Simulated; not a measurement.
ZrS$_{2}$, in the lowest among the structures calculated here: P-3m1 (No. 164), hP3, CdI2 type; a = 3.6852 Å, b = 3.6852 Å, c = 6.7653 Å, α = 90.00°, β = 90.00°, γ = 120.00°; Zr 1a (0.000, 0.000, 0.000); S 2d (0.333, 0.667, 0.214). Method: PBE (plane waves to 420 eV, PAW, scalar-relativistic). Element references, the lowest calculated here: S (Fddd), Zr (P6₃/mmc).

Question: Estimate the formation energy of this P-3m1 form of ZrS2 from the elements that PBE returns for this input.

Answer: -1.57 eV/atom.

Static energies, no anion corrections, no zero-point energy. Values are rounded to 0.01 eV/atom. The compounds carry no spin polarisation.
